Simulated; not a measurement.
HfBr2: balancing the decomposition

Method: DFT PBE, scalar-relativistic, plane waves, PAW. All cells share a 420 eV cutoff and Γ-centred k meshes spaced at most about 0.3 Å⁻¹ (about 0.25 or finer for metals, 2π included). No spin polarisation.

Energies over the elements count from the elements' standard structures at the same level, with no fitted energy shifts. The references include crystalline Br.

All energies are static (0 K, no zero-point motion). Weakly bound directions are ill-defined at this level, which has no dispersion term (HfBr4 Pa-3). Spin–orbit coupling, which can matter for Hf, is left out. The reference form of Br is held partly by dispersion forces, which this level lacks.

A trial structure of HfBr2 (reached from: random cell; relaxed: space group P4/mmm (No. 123), a = 5.242 Å, c = 3.426 Å) has a formation energy of -0.650 eV/atom. At its composition the lowest mixture among the elements and 2 reference phases computed alike (others may be missing) consists of these:

| phase | source | ΔE_f (eV/atom) |
| --- | --- | --- |
| Hf (solid) | element | -0.001 |
| HfBr4 (Pa-3) | Materials Project | -1.379 |

The lowest database cell of Hf (-0.001) lies slightly below the reference, hence the non-zero entry.

Question: Write the balanced decomposition and find its energy per atom, per formula unit and per mole of formula units.

Answer: Balancing Hf and Br gives 2 HfBr2 → Hf + HfBr4. The left side holds 6 atoms, and the products take 1/6 (Hf) and 5/6 (HfBr4) of them. The mixture therefore lies at 1/6 × (-0.001) + 5/6 × (-1.379) = -1.149 eV/atom. The reaction energy is -1.149 − (-0.650) = -0.499 eV/atom. Times 3 atoms that is -1.497 eV per HfBr2, and times 96.485 it is -144 kJ per mole of HfBr2. Decomposition is downhill, so the trial structure is unstable against this mixture.
